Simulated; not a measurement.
How far is this Al3Cu2 from the hull?

Level of theory: DFT PBE, scalar-relativistic, plane waves, PAW. All cells share a 420 eV cutoff and Γ-centred k meshes spaced at most about 0.3 Å⁻¹ (about 0.25 or finer for metals, 2π included). No spin polarisation.

Formation energies are uncorrected and refer to the elements' standard structures at the same level.

Temperature and zero-point effects are left out.

The competitors are the elements and 6 reference phases of this chemical system (from databases or known types: Al2Cu, Al3Cu, Al3Cu2, Al4Cu9, AlCu, AlCu3), relaxed at the same level; other known phases may be missing.

The candidate was reached from: random cell.

```cif
data_structure
_symmetry_space_group_name_H-M 'P 1'
_symmetry_Int_Tables_number 1
_cell_length_a 4.6528
_cell_length_b 4.6528
_cell_length_c 4.7241
_cell_angle_alpha 90.000
_cell_angle_beta 90.000
_cell_angle_gamma 90.000
_cell_volume 102.27
loop_
_atom_site_label
_atom_site_type_symbol
_atom_site_fract_x
_atom_site_fract_y
_atom_site_fract_z
_atom_site_occupancy
Al1 Al 0.50000 0.50000 0.00000 1
Al2 Al 0.00000 0.50000 0.50000 1
Al3 Al 0.50000 0.00000 0.50000 1
Cu1 Cu 0.00000 0.50000 0.00000 1
Cu2 Cu 0.50000 0.00000 0.00000 1
```

Question: Is it stable, and against what?

Answer: Not stable. Its formation energy is 0.455 eV/atom. The lowest competing mixture at this composition is this:

```csv
phase,space group,source,share of atoms,ΔE_f (eV/atom)
AlCu,P-1 (No. 2),Materials Project,0.4000,-0.220
Al2Cu,Fm-3m (No. 225),Materials Project,0.6000,-0.185
```

The mixture lies at -0.199 eV/atom, and the candidate lies 0.65 eV/atom above it. The candidate matches no cell in the subsets of the Crystallography Open Database and the Materials Project at hand. A phase this far over the hull is unlikely to be made.
